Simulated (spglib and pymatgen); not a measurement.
## ZrS$_{2}$ in P-3m1

Space group P-3m1 (No. 164); a = 3.6914 Å, b = 3.6914 Å, c = 6.0411 Å, α = 90.00°, β = 90.00°, γ = 120.00°

| atom | site | symmetry | x | y | z |
|---|---|---|---|---|---|
| Zr | 1a | -3m. | 0.0000 | 0.0000 | 0.0000 |
| S | 2d | 3m. | 0.3333 | 0.6667 | 0.2379 |

Q: List all atoms of the conventional cell.

A: 3 atoms, in fractional coordinates:

| atom | x | y | z |
|---|---|---|---|
| Zr | 0.0000 | 0.0000 | 0.0000 |
| S | 0.3333 | 0.6667 | 0.2379 |
| S | 0.6667 | 0.3333 | 0.7621 |

Structure: Materials Project mp-1186, relaxed with DFT. Worked out with spglib and pymatgen to 0.01 Å.
